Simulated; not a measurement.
From formation energies to a reaction energy: Li3GaC

Theory: DFT PBE, scalar-relativistic, plane waves, PAW. All cells share a 420 eV cutoff and Γ-centred k meshes spaced at most about 0.3 Å⁻¹ (about 0.25 or finer for metals, 2π included). No spin polarisation.

Energies over the elements count from the elements' standard structures at the same level, with no fitted energy shifts.

These are static total energies at zero pressure. In LiC6 P6/mmm an odd number of electrons in the primitive cell allows no gap without spin; a larger cell or a magnetic state could open one. The reference form of C is held partly by dispersion forces, which this level lacks.

A trial structure of Li3GaC (reached from: antiperovskite family, AX3 layers stacked AB; relaxed: space group P6_3/mmc (No. 194), a = 7.014 Å, c = 3.351 Å) has a formation energy of 0.336 eV/atom. It holds C–C chains (shortest 1.68 Å). At its composition the lowest mixture among the elements and 10 reference phases computed alike (others may be missing) consists of these:

```tsv
phase	source	ΔE_f (eV/atom)
Li (solid)	element	-0.004
LiC6 (P6/mmm)	Materials Project	-0.009
Li2Ga (Cmcm)	Materials Project	-0.304
```

The lowest database cell of Li (-0.004) lies slightly below the reference, hence the non-zero entry.

Problem. Write the balanced decomposition and find its energy per atom, per formula unit and per mole of formula units.

Solution. Balancing Li, Ga and C gives 6 Li3GaC → 5 Li + LiC6 + 6 Li2Ga. The left side holds 30 atoms, and the products take 5/30 (Li), 7/30 (LiC6) and 18/30 (Li2Ga) of them. The mixture therefore lies at 5/30 × (-0.004) + 7/30 × (-0.009) + 18/30 × (-0.304) = -0.185 eV/atom. The reaction energy is -0.185 − (0.336) = -0.521 eV/atom. Times 5 atoms that is -2.605 eV per Li3GaC, and times 96.485 it is -251 kJ per mole of Li3GaC. Decomposition is downhill, so the trial structure is unstable against this mixture.
